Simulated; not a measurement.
AlBN$_{2}$:
```yaml
crystal:
  lattice:
    - [-2.04375, 2.04375, 3.80859]
    - [2.04375, -2.04375, 3.80859]
    - [2.04375, 2.04375, -3.80859]
  atoms:
    - { symbol: Al, position: [0.75000, 0.25000, 0.50000] }
    - { symbol: Al, position: [0.00000, 0.00000, 0.00000] }
    - { symbol: B, position: [0.25000, 0.75000, 0.50000] }
    - { symbol: B, position: [0.50000, 0.50000, 0.00000] }
    - { symbol: N, position: [0.18185, 0.12500, 0.55685] }
    - { symbol: N, position: [0.87500, 0.43185, 0.05685] }
    - { symbol: N, position: [0.56815, 0.62500, 0.44315] }
    - { symbol: N, position: [0.37500, 0.81815, 0.94315] }
```

Cartesian axes are those of the cell as given.

Task: Give the proper piezoelectric stress tensor with relaxed ions from DFT-PBEsol with PAW potentials.

Result: In C/m², rows x, y, z, Voigt columns; mesh uncertainty up to 0.00.
```
 0.00   0.00   0.00  -0.08   0.00   0.00
 0.00   0.00   0.00   0.00  -0.08   0.00
 0.00   0.00   0.00   0.00   0.00  -0.95
```

The elastic tensor of the same run (GPa):

```
487  158  210  0.0  0.0  0.0
158  487  210  0.0  0.0  0.0
210  210  333  0.0  0.0  0.0
0.0  0.0  0.0  256  0.0  0.0
0.0  0.0  0.0  0.0  256  0.0
0.0  0.0  0.0  0.0  0.0  216
```

Task: Convert to strain constants d = e·S.

Result: In pC/N:
```
 0.0   0.0   0.0  -0.3   0.0   0.0
 0.0   0.0   0.0   0.0  -0.3   0.0
 0.0   0.0   0.0   0.0   0.0  -4.4
```

Space group I-42d (chalcopyrite). The start of the workflow was typed in or built on a structure type; neither database checked (COD, Materials Project) lists it. Whether it is the stable phase at ambient conditions was not checked. Symmetry was held in the PBEsol relaxation; of distortions, only those at the zone centre were tested.

Potentials: the earlier of the program's two PAW sets. The files were generated under PBE; for other functionals the program regenerates the frozen cores, and for LDA and PBEsol the local potential too.
